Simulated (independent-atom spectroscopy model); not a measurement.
## X-ray reflectivity of In / Si

Simulated: specular X-ray reflectivity by Parratt recursion with Névot-Croce roughness and Henke factors; no beam divergence or background; θ is the grazing angle of incidence, not 2θ. Photon energy 10000 eV; layers from the top.

```
layer  density (g/cm³)  thickness (nm)  roughness of its top (nm)
   In             7.23            3.67                       0.73
   Si             2.33       substrate                       0.13
```

```csv
θ (°),log₁₀ R
0.1,-0.03
0.15,-0.05
0.2,-0.39
0.25,-0.68
0.3,-0.90
0.35,-1.10
0.4,-1.29
0.45,-1.48
0.5,-1.67
0.55,-1.87
0.6,-2.07
0.65,-2.29
0.7,-2.52
0.75,-2.78
0.8,-3.08
0.85,-3.42
0.9,-3.83
0.95,-4.37
1,-4.89
1.05,-4.71
1.1,-4.40
1.15,-4.22
1.2,-4.12
1.25,-4.08
1.3,-4.07
1.35,-4.10
1.4,-4.15
1.45,-4.22
1.5,-4.30
1.55,-4.39
1.6,-4.50
1.65,-4.61
1.7,-4.71
1.75,-4.81
1.8,-4.90
1.85,-4.97
1.9,-5.03
1.95,-5.08
2,-5.11
2.05,-5.14
2.1,-5.18
2.15,-5.21
2.2,-5.24
2.25,-5.28
2.3,-5.32
2.35,-5.36
2.4,-5.40
2.45,-5.44
2.5,-5.49
2.55,-5.53
```

The reflectivity stays below one half from 0.2° on. Away from its ends the grid shows 1 minimum deeper than 0.02 in log₁₀ R, and log₁₀ R is -5.5 at 2.55°.
